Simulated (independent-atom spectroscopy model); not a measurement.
# Li₆Mn₃Sb₃O₁₆: electron backscattering and penetration

Material: Li₆Mn₃Sb₃O₁₆, density 4.298 g/cm³ (from a DFT-relaxed cell). Monte Carlo simulation with 6000 electron tracks, free-atom Dirac elastic cross sections and the Joy-Luo stopping power; no straggling, secondaries or channelling.

Beam tilt 45° from the normal.

| beam (keV) | backscatter coefficient | mean exit energy / beam energy | depth holding 99 % of tracks (nm) | median deposition depth (nm) | radius holding 90 % of exits (nm) |
| --- | --- | --- | --- | --- | --- |
| 3 | 0.34 | 0.69 | 93 | 25 | 55 |
| 20 | 0.38 | 0.72 | 2000 | 580 | 1300 |
| 50 | 0.38 | 0.73 | 9300 | 2800 | 6000 |

Run: 1.9 s of CPU time on 1 thread of Intel(R) Xeon(R) Processor @ 2.60GHz (shared host), peak memory 0.87 GiB.
